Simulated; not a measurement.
A plane-wave DFT run (scalar-relativistic PAW potentials unless the input names others): input and command.

```yaml
crystal:
  lattice:
    - [5.2053323538, 0.0, -0.0006136088]
    - [0.0, 3.2548627737, 0.0]
    - [-0.0152912692, 0.0, 5.7150562717]
  atoms:
    - { symbol: Co, position: [0.5067562532, 0.0, 0.3090644336], spin: 2.0 }
    - { symbol: Si, position: [0.677745119, 0.0, 0.9273832027] }
    - { symbol: Si, position: [0.1843286049, 0.0, 0.5744228759] }
    - { symbol: Si, position: [0.3242109388, 0.5, 0.0808663761] }
    - { symbol: Si, position: [0.8108292787, 0.5, 0.4187078829] }
    - { symbol: Ni, position: [0.0082129869, 0.0, 0.1893921603] }
    - { symbol: Ni, position: [0.4934237635, 0.5, 0.6914119244] }
    - { symbol: Ni, position: [0.9944920649, 0.5, 0.8087491441] }
basis:
  ecutwfc: 420
kpoints:
  mp_grid: { grid: [8, 12, 6] }
hamiltonian:
  xc: pbe
scf:
  occupations: { method: gaussian, width: 0.1 }
  max_iter: 80
output:
  forces: true
  eigenvalues: true
  stress: true
```

```bash
dft run input.yaml --threads 2 --pin off --max-ram 5120MiB --backend cpu --events-out ev --progress --plain --runs-dir out
```

Task: Will this input run?

Result: The program refuses it, because of a moment without spin polarisation (crystal.atoms[0].spin: not typed → 2.0). Without that key it is accepted.

Abridged log:
```
Error: inconsistent input (magnetization.spin_polarized): false but per-atom `spin:`, `per_species`, `initial_magnetization`, `magnetic_field`, or `spin_locking` is set
```